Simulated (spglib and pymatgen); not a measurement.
**TiS₂ in P-3m1, a hypothetical three-layer cell**

The gaps between the S–Ti–S layers are uneven and too wide here. Ordinary 1T-TiS₂ has the same space group but one layer per cell, so a much shorter c.

Space group P-3m1 (No. 164); a = b = 3.421 Å, c = 20.183 Å, α = β = 90.00°, γ = 120.00°

```csv
atom,site,symmetry,x,y,z
Ti,1b,-3m.,0.0000,0.0000,0.5000
Ti,2c,3m.,0.0000,0.0000,0.1456
S,2d,3m.,0.6667,0.3333,0.4298
S,2d,3m.,0.6667,0.3333,0.0756
S,2d,3m.,0.3333,0.6667,0.2157
```

Problem. What layers does a cut along (110) meet, and what is the surface unit cell?

Solution. Surface mesh 5.925 Å × 20.183 Å, angle 90.0°, area 119.57 Å². The stacking repeats (up to a lateral shift) every 1.710 Å. Layers (atoms within 0.1 Å grouped), per mesh:

| layer | height (Å) | atoms | gap to next (Å) |
|---|---|---|---|
| 1 | 0.00 | S6 Ti3 | 1.71 |

Coordinates from mp-1101258 of the Materials Project (computed, not measured). Worked out with spglib and pymatgen to 0.01 Å.
